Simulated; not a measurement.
With r²SCAN (plane waves, PAW), NbN in the hexagonal phase (P-6m2; Nb on 1a, N on 1f) relaxes to a = 2.953 Å, c = 2.876 Å. Nb has 6 nearest neighbours from 2.23 Å (trigonal prismatic); N has 6 nearest neighbours from 2.23 Å (trigonal prismatic). Its formation energy from the elements is -128 kJ/mol of atoms, with no fitted shifts.

Electronic character: metallic (no gap).

An equation-of-state fit gives a bulk modulus of 329 GPa.

A made-up cell: these elements were put on the sites of a structure type; the Crystallography Open Database files this formula in space group No. 187, but the cells were not matched. It is not the phase usual at ambient conditions (space group No. 225). The r²SCAN relaxation kept the symmetry of its start; whether a distortion lowers the energy is not shown. The run is not spin-polarised. The references are the lowest solids computed at this level, not always the standard phases (solids in place of the gases). Spin–orbit coupling is left out wherever it is not named.

Potentials: the later of the program's two PAW sets.
